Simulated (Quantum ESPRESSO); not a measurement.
Field gradients of LiH2IO from PBE PAW (JTH datasets; density from pw.x of a modified build of Quantum ESPRESSO, gradients reconstructed from it by a script), 30 Ha, k-mesh 4×5×4 through Γ:

```
LiH2IO
1.0
    6.43450     0.00000     0.00000
    0.00000     4.39710     0.00000
    0.00000     0.00000     5.62025
Li H I O
2 4 2 2
Direct
  0.50000   0.50000   0.00000
  0.00000   0.50000   0.00000
  0.75000   0.67550   0.35283
  0.25000   0.32450   0.64717
  0.75000   0.32450   0.35283
  0.25000   0.67550   0.64717
  0.75000   0.00000   0.74545
  0.25000   0.00000   0.25455
  0.75000   0.50000   0.24296
  0.25000   0.50000   0.75704
```
The cell comes from the Materials Project (a computed structure). It is LiH2IO in Pmma; whether this form has been observed was not checked. Stability against distortions was not tested.

Vzz is the sum of three terms, each taken along its main axis: the smooth valence density, the ions (nucleus and frozen core) with the augmentation charges of all other spheres, and the all-electron minus smooth density in the atom's own sphere. The split hangs on the datasets.  Cores are frozen. Against all-electron runs on small test molecules, this scheme's |Vzz| missed by +6 % on Li, −3 to +1 % on H, −2 to +6 % on O. I had no test against all-electron runs. Spin–orbit coupling is left out, a limit on I.

| site | smooth valence density | ions and other spheres | own sphere | Vzz (a.u.) |
|---|---|---|---|---|
| Li (atoms 1, 2) | -0.271 | 0.250 | ___ | ___ |
| H (atoms 3, 4, 5, 6) | -1.378 | 1.745 | ___ | ___ |
| I (atoms 7, 8) | 0.015 | -0.024 | ___ | ___ |
| O (atoms 9, 10) | -0.064 | -0.276 | ___ | ___ |

Question: Complete the blanks.

Answer: 
- Li (atoms 1, 2), own sphere: -0.002
- Li (atoms 1, 2), Vzz (a.u.): -0.023
- H (atoms 3, 4, 5, 6), own sphere: -0.004
- H (atoms 3, 4, 5, 6), Vzz (a.u.): 0.363
- I (atoms 7, 8), own sphere: -0.870
- I (atoms 7, 8), Vzz (a.u.): -0.879
- O (atoms 9, 10), own sphere: -1.077
- O (atoms 9, 10), Vzz (a.u.): -1.417
